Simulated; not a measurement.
Input file for the program:

Input:
```yaml
crystal:
  lattice:
    - [3.4834350711, 0.0, 0.0]
    - [-1.7417175356, 3.016743264, 0.0]
    - [0.0, 0.0, 5.5869103238]
  atoms:
    - { symbol: Gd, position: [0.3333333333, 0.6666666667, 0.5], spin: 7.38 }
    - { symbol: Gd, position: [0.6666666667, 0.3333333333, 0.0], spin: -7.38 }
kpoints:
  mp_grid: { grid: [14, 14, 8] }
basis: { xc_grid: 2 }
hamiltonian:
  xc: lda
  pseudopotentials: { kind: paw }
magnetization: { spin_polarized: true }
scf:
  occupations: { method: gaussian, width: 0.1 }
relax:
  f_tol: 0.002
  max_steps: 60
  cell: { stress_tol: 0.008 }
output: { eigenvalues: true, populations: true }
```

Output (shortened):

```
Gd: projections on atomic orbitals take those of the free atom [Kr 4d10] 4f7 5s2 5p6 5d1 6s2, of charge +0.00 (hamiltonian.pseudopotentials.projection_atoms) …
Pseudopotential: Gd, paw, valence charge 18
Functional definition: SPW92
Crystal: 2 atoms, lattice volume = 58.711 Å³
Basis set: ecut = 420 eV, 1117 PW (Γ), exchange–correlation on 48×48×80 points (8 copies of the dense FFT grid, shifted against one another)
Bands: 31, of which v1, the nominal top of the filled ones, is band 18 counted from 1 (17 counted from 0)
Symmetry: 12 space group operations
Space group: P-6m2 (ITA 187), of the structure as read, at distance tolerance 3.9e-5 Å
k-points: 120 of 1568 (time reversal used)
Starting moments: Σ|m| = 14.76 μB on 2 of 2 sites
Starting magnetic order: antiferromagnet; an inversion exchanges its spin sublattices: spin-degenerate at every k-point
Mixer restart at iter 1: flushing history
spin=Collinear: Kerker preconditioning applied to the charge; magnetization (m = ρ↑ − ρ↓) channel mixes plain (no charge-response kernel on spin).
SCF 1 converged in 11 iterations: F = -18253.715471 eV  dr2 = 9.69e-9
relax step   1: F+E_penalty+E_count = -18253.71547082 eV  Δ(F+E_penalty+E_count) = +0.000e0 eV  max|allowed force component| = 3.238e-17 eV/Å  Δτ_max = 0.0000 Å  P = -0.596 GPa  Ω = 58.711 Å³  (11 SCF iters, dr2 threshold 1.00e-7 eV, accepted)
Crystal: 2 atoms, lattice volume = 57.856 Å³
Basis set: ecut = 420 eV, 1105 PW (Γ), exchange–correlation on 48×48×80 points (8 copies of the dense FFT grid, shifted against one another)
Starting moments: Σ|m| = 14.76 μB on 2 of 2 sites; this step starts from the density that it was given
spin=Collinear: Kerker preconditioning applied to the charge; magnetization (m = ρ↑ − ρ↓) channel mixes plain (no charge-response kernel on spin).
SCF 2 converged in 7 iterations: F = -18253.718047 eV  dr2 = 5.11e-8
relax step   2: F+E_penalty+E_count = -18253.71804711 eV  Δ(F+E_penalty+E_count) = -2.576e-3 eV  max|allowed force component| = 1.850e-17 eV/Å  Δτ_max = 0.0000 Å  P = -0.009 GPa  Ω = 57.856 Å³  energy of the carried Pulay correction = +2.541e-4 eV  (7 SCF …
Crystal: 2 atoms, lattice volume = 57.829 Å³
spin=Collinear: Kerker preconditioning applied to the charge; magnetization (m = ρ↑ − ρ↓) channel mixes plain (no charge-response kernel on spin).
SCF 3 converged in 7 iterations: F = -18253.718119 eV  dr2 = 2.28e-8
relax step   3: F+E_penalty+E_count = -18253.71811878 eV  Δ(F+E_penalty+E_count) = -7.166e-5 eV  max|allowed force component| = 1.850e-17 eV/Å  Δτ_max = 0.0000 Å  P = +0.007 GPa  Ω = 57.829 Å³  energy of the carried Pulay correction = +2.631e-4 eV  (7 SCF …
Crystal: 2 atoms, lattice volume = 57.838 Å³
spin=Collinear: Kerker preconditioning applied to the charge; magnetization (m = ρ↑ − ρ↓) channel mixes plain (no charge-response kernel on spin).
SCF 4 converged in 6 iterations: F = -18253.718117 eV  dr2 = 1.69e-11
relax step   4: F+E_penalty+E_count = -18253.71811686 eV  Δ(F+E_penalty+E_count) = +1.917e-6 eV  max|allowed force component| = 1.388e-17 eV/Å  Δτ_max = 0.0000 Å  P =  0.000 GPa  Ω = 57.838 Å³  energy of the carried Pulay correction = +2.605e-4 eV  (6 SCF …
Crystal: 2 atoms, lattice volume = 57.838 Å³
spin=Collinear: Kerker preconditioning applied to the charge; magnetization (m = ρ↑ − ρ↓) channel mixes plain (no charge-response kernel on spin).
SCF 5 converged in 8 iterations: F = -18253.717866 eV  dr2 = 3.55e-14
relax step   5: F+E_penalty+E_count = -18253.71786598 eV  Δ(F+E_penalty+E_count) = +2.509e-4 eV  max|allowed force component| = 1.388e-17 eV/Å  Δτ_max = 0.0000 Å  P = -0.003 GPa  Ω = 57.838 Å³  stress off target by 4.84e-3 GPa  SCF on the basis re-selected at …
the relaxation's final electronic state is not compared with the one that a single-point calculation of its input finds at the relaxed geometry …
SCF converged after 8 iterations
Stability not checked: this state was not tested for a lower state beside it, because too few of the mixer's solves of this state at the end of the SCF gave a …
Magnetization: 0.0000 μB (18.0000 up, 18.0000 down)
Absolute magnetization: 14.5951 μB (∫|ρ↑−ρ↓|, with the PAW one-centre terms)
Spin contamination: 7.1670 ħ² per cell (⟨S²⟩ above its minimum at these occupations)
Per-site moments (μB) at R_I (Å): [(7.154997814981955, 1.40821504893777), (-7.154997787077622, 1.40821504893777)]
Free energy (F): -18253.717866 eV
Harris-Foulkes:  -18253.717866 eV  (|F-HF|=3.64e-12)
Internal energy: -18253.705078 eV  (E = F + TS)
E sigma→0 (E₀):  -18253.711472 eV
Entropy (-TS):   -0.012788 eV (-6.394 meV/atom)
Fermi energy:    13.901371 eV
--- Per-component energies (eV) ---
  E_band       = 8.183140
  E_kinetic    = 809.184991
  E_local      = -3960.336067  (includes V_loc(G=0)·N_el)
  E_nonlocal   = 596.620856
  E_hartree    = 1644.628825
  E_xc         = -462.754911
  E_vxc        = -505.195488  (∫ρ·V_xc dr)
  E_paw        = -12494.188061  (= ΣΔE_a)
  E_vpaw       = -221.348789  (= ΣTr[D̂ρ^β])
  E_aug_tail   = 0.000000  (compensation charges beyond the density's cutoff)
  E_ewald      = -4389.418778
  E_core_change = 2.558066  (= ΣΔE_core)
  E_smearing   = -0.012788  (= −TS)
  E_closure    =  0.000000  (closes the sum)
  Σ components = -18253.717866   (vs F -18253.717866, Δ=0.00e0)
--- Forces (eV/Å), atoms counted from 1 ---
  atom   1  Gd     0.00000000     0.00000000     0.00000000
  atom   2  Gd     0.00000000     0.00000000     0.00000000
  max |Σ_I F_I| component: 9.25e-18 eV/Å
--- Stress (GPa, compression-positive) ---
       -0.001648       0.000000       0.000000
        0.000000      -0.001648       0.000000
        0.000000       0.000000      -0.004841
  P = ⅓ Tr σ = -0.0027 GPa (-0.027 kbar)
--- Band table (eV; the first three rows and the last of 240) ---
  k-point 0 ↑: bands = ["-30.8337", "-27.8734", "-8.5036", "-7.9462", "-7.9462", "-5.9892", "-5.6171", "-5.6171", "9.1559", "9.5558", "9.6828", "9.6828", "9.6829", "9.7342", "9.7342", "9.7677", "11.7211", "14.3752", "14.4939", "14.5589", "14.5589", "14.6299", …
  k-point 1 ↑: bands = ["-30.8335", "-27.8737", "-8.4847", "-7.9458", "-7.9458", "-6.0187", "-5.6176", "-5.6176", "9.2895", "9.5568", "9.6807", "9.6834", "9.6834", "9.7342", "9.7342", "9.7677", "11.7169", "14.3669", "14.4745", "14.5601", "14.5601", "14.6463", …
  k-point 2 ↑: bands = ["-30.8331", "-27.8746", "-8.4375", "-7.9449", "-7.9449", "-6.0914", "-5.6191", "-5.6191", "9.5560", "9.6693", "9.6756", "9.6852", "9.6852", "9.7342", "9.7342", "9.7677", "11.6588", "14.3176", "14.4262", "14.5694", "14.5694", "14.6803", …
  k-point 119 ↓: bands = ["-30.7567", "-27.7812", "-8.5682", "-8.4352", "-8.2880", "-6.2966", "-6.1553", "-5.9485", "9.5999", "9.6673", "9.6795", "9.6886", "9.7041", "9.7280", "9.7516", "13.0765", "13.1481", "13.5659", "13.8460", "14.2821", "14.5429", …
--- Relaxed structure (4 steps of the walk, 4 accepted, 1 SCFs on fresh bases) ---
  F+E_penalty+E_count = -18253.71786598 eV   max|allowed force component| = 1.388e-17 eV/Å   (the final SCF, on the basis selected at the relaxed cell)
  cell:  # Å, volume = 57.8377 Å³
    - [3.4777253454312684, 2.8820201727302144e-11, 8.555358189212695e-19]
    - [-1.7388626727405931, 3.01179849651408, -4.2776790946677425e-19]
    - [1.372151856301864e-18, 0.0, 5.521912401135938]
  atoms:
    - { symbol: Gd, position: [0.33333333333333326, 0.6666666666666664, 0.49999999999999994] }
    - { symbol: Gd, position: [0.6666666666666666, 0.33333333333333326, 0.0] }
--- Löwdin populations: 2 sites ---
  site symbol       q [e]    m [muB]
     0     Gd     17.9797     7.3647
     1     Gd     17.9797    -7.3647
  spilling = 0.001130 (of n_electrons = 36.000000)
```

Cost: around 8 core-minutes (rough) on shared cores.

Space group P6_3/mmc (hcp (Mg type)). The cell was relaxed with LDA under the symmetry of its start, as lowered by the spin order. The runs shown start from the moments given; the last run of the workflow is antiferromagnetic, chosen from 5 collinear starts compared on coarse meshes (ties went to the first, and starts can fall back to one state), not a proven ground state. Textbook magnetic order: ferromagnetic. Caveat: open 4f shells can settle in a state that is not the lowest. No Hubbard U is applied. Point labels and valley counts follow the cell and symmetry of the run, lower than the named group. Scalar-relativistic: spin–orbit coupling is off unless named, which matters more the heavier the elements.

Potentials: the later of the program's two PAW sets.

The program is a plane-wave DFT code.
